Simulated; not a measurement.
K$_{2}$PdF$_{6}$:
```xyz
9
Lattice="5.7095 0.0000 0.0000 -2.8547 4.9446 0.0000 0.0000 0.0000 4.6152" Properties=species:S:1:pos:R:3 pbc="T T T"
K      0.0000     3.2964     3.3066
K      2.8547     1.6482     1.3086
Pd     0.0000     0.0000     0.0000
F      4.3164     0.8043     3.5704
F     -1.4616     4.1402     1.0448
F      2.8547     3.3359     3.5704
F      0.0000     1.6087     1.0448
F      1.3931     0.8043     3.5704
F      1.4616     4.1402     1.0448
```

Relaxed with r²SCAN. Special points in fractions of this cell's reciprocal vectors: Γ (0.000, 0.000, 0.000); M (0.500, 0.000, 0.000); K (0.333, 0.333, 0.000); A (0.000, 0.000, 0.500); L (0.500, 0.000, 0.500); H (0.333, 0.333, 0.500).

**Question.** List the band energies nearest the valence-band maximum at these points for DFT-r²SCAN with PAW potentials.

**Answer.** In eV from the valence-band maximum; about four levels below and three above (degenerate sets whole), none deeper than 8.9 eV; points with the same levels are listed once.

```json
[
 {"k": "Γ", "below": "-1.29 -0.46 -0.24 -0.24", "above": "2.97 2.97 7.60"},
 {"k": "M", "below": "-1.39 -0.41 -0.21 -0.04", "above": "2.64 2.97 9.74"},
 {"k": "K", "below": "-1.49 -0.34 -0.12 -0.12", "above": "2.79 2.79 10.12"},
 {"k": "A", "below": "-1.35 -1.35 -0.38 -0.38 -0.22", "above": "2.94 2.94 9.89"},
 {"k": "L", "below": "-1.35 -0.45 -0.20 0.00", "above": "2.61 2.93 10.54"},
 {"k": "H", "below": "-1.43 -1.43 -0.29 -0.29 0.00", "above": "2.76 2.76 10.99"}
]
```

Space group P-3m1. The workflow started from a Materials Project entry (that database holds measured and hypothetical structures alike); the Crystallography Open Database files this formula in space group No. 164, but the cells were not matched. Whether it is the stable phase at ambient conditions was not checked. The cell was relaxed with r²SCAN under the symmetry of its start; whether a distortion lowers the energy is not shown. No spin polarisation was allowed. Scalar-relativistic: spin–orbit coupling is off unless named, which matters more the heavier the elements.

Potentials: the later of the program's two PAW sets.
